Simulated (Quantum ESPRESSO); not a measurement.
Kohn-Sham bands of Sr2TiO4 (I4/mmm)

```
Sr2TiO4
1.0
    0.00000    -3.89624     0.00000
    3.89624     0.00000     0.00000
   -1.94812     1.94812     6.29719
Sr Ti O
2 1 4
Direct
  0.64535   0.64535   0.29070
  0.35465   0.35465   0.70930
  0.00000   0.00000   0.00000
  0.84198   0.84198   0.68396
  0.15802   0.15802   0.31604
  0.50000   0.00000   0.00000
  0.00000   0.50000   0.00000
```

Cell from Materials Project (mp-5532), symmetrised, no further relaxation. COD (Crystallography Open Database) has an entry of this formula and space group (matched by these alone). Computed values, not measurements, from PBEsol: Quantum ESPRESSO (norm-conserving PseudoDojo potentials, cutoff 68 Ry, spinors with spin-orbit coupling) on a Γ-centred 4×4×4 mesh, then Wannier90. Density: 8×8×8 mesh, cold smearing 0.01 Ry.

Energies are relative to the valence-band maximum; weights are on the orthonormalised atomic waves of the pseudopotential files, averaged over the group. 56 electrons a cell are treated as valence.

```
bands  from (eV)  to (eV)  filling  weight on atomic waves
-----  ---------  -------  -------  ----------------------
1–2       -55.88   -55.88   filled                     [?]
3–4       -32.78   -32.73   filled                     [?]
5–12      -32.35   -32.00   filled                     [?]
13–20     -17.52   -15.42   filled                     [?]
21–24     -15.18   -14.64   filled                     [?]
25–32     -14.29   -13.39   filled                     [?]
33–56      -4.59     0.00   filled                     [?]
```

Which atomic shells make up each group?


- 1–2, weight on atomic waves: Ti 3s 96 %
- 3–4, weight on atomic waves: Ti 3p 96 %
- 5–12, weight on atomic waves: Ti 3p 49 %, Sr 4s 48 %
- 13–20, weight on atomic waves: O 2s 66 %, Sr 4p 22 %
- 21–24, weight on atomic waves: Sr 4p 79 %, O 2s 19 %
- 25–32, weight on atomic waves: Sr 4p 85 %, O 2s 13 %
- 33–56, weight on atomic waves: O 2p 85 %, Ti 3d 9 %

The Kohn-Sham gap over both meshes and the path is 2.00 eV.
